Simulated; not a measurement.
The relaxed structure here is a generated cell of MoP2: the first start was made by a random draw of sites in a space group, and the end was not matched to a known phase here, so it may be hypothetical.

The end point of a relaxation of MoP$_{2}$. Space group P4/mmm (No. 123). These are PBE (plane waves to 420 eV, PAW, scalar-relativistic) values and carry that method's errors.

```cif
data_MoP2
_chemical_formula_sum 'Mo1 P2'
_space_group_name_H-M_alt 'P4/mmm'
_space_group_IT_number 123
_space_group_name_Hall '-P 4 2'
_cell_length_a 3.36474
_cell_length_b 3.36474
_cell_length_c 3.89759
_cell_angle_alpha 90.000
_cell_angle_beta 90.000
_cell_angle_gamma 90.000
loop_
_atom_site_label
_atom_site_type_symbol
_atom_site_symmetry_multiplicity
_atom_site_Wyckoff_symbol
_atom_site_fract_x
_atom_site_fract_y
_atom_site_fract_z
_atom_site_occupancy
Mo1 Mo 1 b 0.00000 0.00000 0.50000 1
P1 P 2 f 0.00000 0.50000 0.00000 1
```

```json
{
  "volume_per_atom": "14.71 Å³",
  "band_gap": "zero (metallic)",
  "Density of states at the Fermi level": "about 0.66 states/eV/atom (0.05 eV Fermi–Dirac broadening, 14×14×12 k-mesh)",
  "shortest_distances": "P–P 2.38 Å; Mo–P 2.57 Å; Mo–Mo 3.36 Å",
  "k-mesh": "14×14×12"
}
```

No spin polarisation in the result.

The run could not lose the symmetry of its start, so the end can be a saddle point.
